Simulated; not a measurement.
Clean, relaxed (100) surface of GdB$_{2}$, space group P6/mmm (No. 191) (top face towards +c; held atoms: 1, 2, 3, 4):

```
CELL_PARAMETERS angstrom
3.30856 0.00000 0.00000
0.00000 3.95863 0.00000
0.00000 0.00000 24.64080
ATOMIC_POSITIONS crystal
B 0.00000 0.50000 0.34496
Gd 0.50000 0.00000 0.38372
B 0.00000 0.50000 0.42248
B 0.50000 0.50000 0.46124
Gd 0.00000 0.00000 0.50165
B 0.50000 0.50000 0.53820
B 0.00000 0.50000 0.57330
Gd 0.50000 0.00000 0.63261
B 0.00000 0.50000 0.63966
```

These are results of DFT PBE+U, scalar-relativistic, plane waves, PAW, not measurements. Settings: cutoff 420 eV, Γ-centred mesh 8×7×1 on the computed 9-atom cell, Gaussian smearing of 0.10 eV; U_eff Gd 6.00 eV on the f shells (Löwdin-orthogonalised atomic orbitals); collinear spin with starting moments 0.0 7.8 0.0 0.0 7.8 0.0 0.0 7.8 0.0 μB. A dipole correction removes the field between periodic images along c.

With the adsorbate the run is spin-polarised, its anchoring atom started with 1 μB.

Cl (atom) is adsorbed on the top face, one adsorbate per 13.1 Å², and relaxed from 2 starting sites (fractions of a and b). E_ads counts from the clean slab and the free adsorbate (spin-polarised where it has unpaired electrons); negative means bound. Heights count from the highest slab atom after relaxation. Δφ is the top face's. Δp counts per cell along +c. Bonded neighbours lie within 1.25 times the sum of covalent radii. With the adsorbate the cell is lengthened along c to keep the vacuum.

```tsv
start	ends at	E_ads (eV)	height (Å)	shortest contact	Δφ (eV)	Δp (e·Å)	cell moment (μB)
top (B) at (0.00, 0.50)	(0.00, 0.50), 5 bonded neighbours	-3.39	1.79	Cl–B 1.79 Å	-0.39	+0.030	22.3
hollow (Gd-B-Gd) at (0.00, 0.17)	(0.00, 0.28), 3 bonded neighbours	-3.67	1.57	Cl–B 1.84 Å	-0.50	+0.038	21.7
```

The lowest end comes from the hollow (Gd-B-Gd) at (0.00, 0.17) start.

Each end is the local minimum or symmetric point that its start leads to. On a slab this thin, differences under about 0.1 eV aren't settled.

The state reached may not be the lowest one. Spin-orbit coupling is left out, which matters for the bands of heavy elements. The AlB2 structure is a prototype's; whether GdB2 takes it wasn't checked.

Half the bond energy of Cl2 is 1.43 eV at this level, so against ½ Cl2 the lowest end of the 2 starts lies at -3.67 + 1.43 = -2.24 eV: splitting Cl2 onto such sites is downhill at this coverage (electronic energies alone, barriers aside). For the lowest end the change of work function follows from the dipole (Helmholtz): Δφ = −(e/ε0)·Δp/A = −180.95 V·Å × (+0.038 e·Å) / 13.1 Å² = -0.52 eV, against -0.50 eV computed; strictly the dipole sets the difference between the two faces. The added dipole points out of the slab (positive end outward), which lowers the work function.

Wall-clock times, where recorded: PBE+U single point (3 atoms), 1.5 s; PBE+U cell relaxation (3 atoms), 40 s; PBE+U relaxation (3 runs, 9 to 10 atoms), 2.8 to 4.6 min each. They ran on 4 threads of Intel Xeon Platinum 8488C (Sapphire Rapids). Launch command: `dft run input.yaml --threads 4 --pin off --max-ram 10240MiB --backend cpu --events-out ev --progress --plain --runs-dir out`. This isn't a like-for-like benchmark. The hosts were shared, so the times are rough. The program was a development build.
